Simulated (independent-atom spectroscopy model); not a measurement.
Electron backscattering and penetration of NdSi₂Rh₂

Material: NdSi₂Rh₂, density 8.132 g/cm³ (from a cell in the Crystallography Open Database). Monte Carlo simulation with 6000 electron tracks, free-atom Dirac elastic cross sections and the Joy-Luo stopping power; no straggling, secondaries or channelling.

Beam tilt 0° from the normal.

```
beam (keV)  backscatter coefficient  mean exit energy / beam energy  depth holding 99 % of tracks (nm)  median deposition depth (nm)  radius holding 90 % of exits (nm)
         3                     0.36                            0.72                                 63                            19                                 29
         5                     0.36                            0.72                                130                            39                                 65
        10                     0.38                            0.73                                380                           110                                200
```

Run: 0.77 s of CPU time on 1 thread of Intel(R) Xeon(R) Processor @ 2.60GHz (shared host), peak memory 0.87 GiB.
